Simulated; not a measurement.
Computed with an electronic-structure code, DFT PBE, scalar-relativistic, plane waves, PAW. Cutoff 420 eV, Γ-centred meshes of about 0.25 Å⁻¹ or finer for metals and 0.3 Å⁻¹ for insulators (2π included), Gaussian smearing. Collinear spin where magnetic atoms keep a moment.

A search for Mg₂TiN₂ relaxed 20 candidates briefly (structure types from databases with the species swapped, cells proposed by chemical analogy and random cells on Wyckoff sites, of up to 10 atoms) and refined the best few, then tested the leader with random kicks and phonons.

Energies over the elements count from the elements' standard structures at the same level (N₂ as a molecule), with no fitted energy shifts.

Task: Which structure came out lowest?

Result: Space group P-3m1 (No. 164), trigonal, a = 3.052 Å, c = 7.589 Å. Around Mg lie 3 N at 2.16 Å and 3 Ti at 3.00 Å; Ti is surrounded by 6 N at 2.13 Å and 6 Mg at 3.00 Å; around N lie 3 Ti at 2.13 Å and 3 Mg at 2.16 Å. It came from a cell built on the sites of a database cell of SrMg2N2 (P-3m1). The next of the refined candidates lies 96 meV/atom higher. Its energy over the elements is −0.99 eV/atom, and it has no gap on the mesh, with no moments. Its phonons show no imaginary mode on the q points computed. With its atoms moved at random it came back.

```cif
data_structure
_symmetry_space_group_name_H-M 'P-3m1'
_symmetry_Int_Tables_number 164
_cell_length_a 3.0523
_cell_length_b 3.0523
_cell_length_c 7.5893
_cell_angle_alpha 90.000
_cell_angle_beta 90.000
_cell_angle_gamma 120.000
_cell_volume 61.23
loop_
_atom_site_label
_atom_site_type_symbol
_atom_site_symmetry_multiplicity
_atom_site_Wyckoff_symbol
_atom_site_fract_x
_atom_site_fract_y
_atom_site_fract_z
_atom_site_occupancy
Mg1 Mg 2 d 0.66667 0.33333 0.82066 1
Ti1 Ti 1 b 0.00000 0.00000 0.50000 1
N1 N 2 d 0.66667 0.33333 0.34337 1
```

It is the lowest that this search found, not a proven ground state; larger cells weren't tried, and a mixture of other phases may lie lower. The runs of the search kept here took about 64 CPU minutes on Intel(R) Xeon(R) Processor @ 2.70GHz, a shared host. Some types were kept out of the candidates beforehand, so the set may lack a known form.
